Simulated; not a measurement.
An input:

Input:
```yaml
crystal:
  lattice:
    - [4.7183162936, 0.0, 0.0]
    - [0.0, 6.0594012578, 0.0]
    - [0.0, 0.0, 5.2100989726]
  atoms:
    - { symbol: Mo, position: [0.2458606621, 0.8773001028, 0.0792506659] }
    - { symbol: Mo, position: [0.7541393379, 0.1226998972, 0.9207493341] }
    - { symbol: Mo, position: [0.2541393379, 0.6226998972, 0.5792506659] }
    - { symbol: Mo, position: [0.7458606621, 0.3773001028, 0.4207493341] }
    - { symbol: Mo, position: [0.7458606621, 0.6226998972, 0.9207493341] }
    - { symbol: Mo, position: [0.2541393379, 0.3773001028, 0.0792506659] }
    - { symbol: Mo, position: [0.7541393379, 0.8773001028, 0.4207493341] }
    - { symbol: Mo, position: [0.2458606621, 0.1226998972, 0.5792506659] }
    - { symbol: C, position: [0.5, 0.8780452682, 0.75] }
    - { symbol: C, position: [0.5, 0.1219547318, 0.25] }
    - { symbol: C, position: [0.0, 0.6219547318, 0.25] }
    - { symbol: C, position: [0.0, 0.3780452682, 0.75] }
kpoints:
  mp_grid: { grid: [9, 7, 8] }
hamiltonian:
  xc: r2scan
  pseudopotentials: { kind: paw }
scf:
  occupations: { method: gaussian, width: 0.05 }
relax:
  f_tol: 0.01
  max_steps: 60
  cell: { stress_tol: 0.015 }
output: { eigenvalues: true }
```

**Question.** How many symmetry operations and irreducible k-points will the run report?

**Answer.** 8 operations, 100 of 504 k-points.

**Question.** With a cutoff of 500 eV, how many plane waves at Γ?

**Answer.** 3781.

It took very roughly 13 core-minutes on shared server cores.

Space group Pbcn. The workflow started from a Materials Project entry (that database holds measured and hypothetical structures alike); the Crystallography Open Database files this formula in space group No. 60, but the cells were not matched. Whether it is the stable phase at ambient conditions was not checked. The r²SCAN relaxation kept the symmetry of its start; its stability against distortions is not shown here. No spin polarisation was allowed.

Potentials: the later of the program's two PAW sets.

The program is a plane-wave DFT code.
